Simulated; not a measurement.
KNbO3 (tetragonal-perovskite type, space group P4mm)

```
KNbO3
1.0
    3.99247     0.00000     0.00000
    0.00000     3.99247     0.00000
    0.00000     0.00000     4.22404
Nb K O
1 1 3
Direct
  0.50000   0.50000   0.45872
  0.00000   0.00000   0.94107
  0.50000   0.50000   0.89275
  0.50000   0.00000   0.40673
  0.00000   0.50000   0.40673
```

E(V) scan at fixed shape, V₀ the volume above. The atoms relax within the cell's symmetry.

Method: PBE (plane waves to 420 eV, PAW, scalar-relativistic). k mesh 9×9×8 (Γ-centred), Fermi-Dirac smearing 0.05 eV. The energy includes the smearing's −TS. KNbO3 is run without spin polarisation. KNbO3 was relaxed with its symmetry unable to fall. This is a high-temperature form of KNbO3. The zero of ΔE is the relaxed starting cell.

Give the computed ΔE (kJ/mol of atoms) at V/V₀ = 0.900, 0.925, 0.950, 0.975, 1.050, 1.075.


```csv
V/V₀,ΔE (kJ/mol of atoms)
0.900,6.42
0.925,3.40
0.950,1.43
0.975,0.34
1.050,1.15
1.075,2.46
```

(A scan under strain: stresses follow from slopes of the energy per volume, elastic moduli from its curvatures.)
